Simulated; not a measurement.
Cells of NiO relaxed with r2SCAN (plane waves to 500 eV, PAW, scalar-relativistic), each with a space-group label. One label is wrong.

**A**, labelled P2₁3 (No. 198)
```
CELL_PARAMETERS angstrom
      4.48440     0.00000     0.00000
      0.00000     4.48440     0.00000
      0.00000     0.00000     4.48440
ATOMIC_POSITIONS crystal
  Ni 0.75433 0.75433 0.75433
  Ni 0.25433 0.74567 0.24567
  Ni 0.24567 0.25433 0.74567
  Ni 0.74567 0.24567 0.25433
  O  0.01225 0.01225 0.01225
  O  0.51225 0.48775 0.98775
  O  0.98775 0.51225 0.48775
  O  0.48775 0.98775 0.51225
```

**B**, labelled Cmcm (No. 63)
```xyz
4
Lattice="3.7783 0.0000 0.0000 0.0000 3.7783 0.0000 0.0000 0.0000 2.9378" Properties=species:S:1:pos:R:3 pbc="T T T"
Ni     1.8891     0.0000     0.3151
Ni     0.0000     1.8891     2.6227
O      0.0000     0.0000     0.0000
O      1.8891     1.8891     0.0000
```

**C**, labelled I4₁/amd (No. 141)
```yaml
crystal:
  lattice:
    - [-3.72792, 3.72792, 1.72574]
    - [3.72792, -3.72792, 1.72574]
    - [3.72792, 3.72792, -1.72574]
  atoms:
    - { symbol: Ni, position: [0.37500, 0.62500, 0.75000] }
    - { symbol: Ni, position: [0.87500, 0.62500, 0.25000] }
    - { symbol: Ni, position: [0.37500, 0.12500, 0.75000] }
    - { symbol: Ni, position: [0.37500, 0.62500, 0.25000] }
    - { symbol: O, position: [0.87500, 0.12500, 0.75000] }
    - { symbol: O, position: [0.37500, 0.12500, 0.25000] }
    - { symbol: O, position: [0.87500, 0.62500, 0.75000] }
    - { symbol: O, position: [0.87500, 0.12500, 0.25000] }
```

### Question
Which label is wrong, and what should it be (tolerance 0.01 Å)?

### Answer
B: its symmetry is P4/nmm, origin choice 1 (No. 129), tP4; a = b = 3.7783 Å, c = 2.9378 Å, α = β = γ = 90.00°.

Each run could gain symmetry but not lose that of its start, so entries can be saddle points. Known forms of NiO include space group No. 225. That form (rocksalt) is not among the three cells shown. All of these are generated cells (placed on structure types, drawn at random, substituted or restacked) that were not matched to a known phase here.

All three cells ended ferromagnetic; spin orders were not searched systematically. r2SCAN tends to overstate moments in metals. Real NiO is an antiferromagnetic insulator. The d or f electrons are treated with no Hubbard U. A magnetic insulating state can be missed without it.
